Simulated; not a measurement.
Task: GePt in space group Pnma (No. 62; Ge on 4c, Pt on 4c) is relaxed with PBE (plane waves, PAW). What lattice parameters of the conventional cell result?

Result: a = 5.837 Å, b = 3.752 Å, c = 6.164 Å.

Task: Give the free coordinates with the occupied sites.

Result: In one choice of origin and axes:

```json
[
 {"atom": "Ge", "site": "4c", "symmetry": ".m.", "x": "0.1865", "y": "0.2500", "z": "0.4117"},
 {"atom": "Pt", "site": "4c", "symmetry": ".m.", "x": "0.0016", "y": "0.7500", "z": "0.1925"}
]
```

Task: Is it a metal or does it have a gap at this level?

Result: No gap at this level.

Symmetry was held in the PBE relaxation. No spin polarisation was allowed. Spin–orbit coupling is left out wherever it is not named.

Potentials: the earlier of the program's two PAW sets.
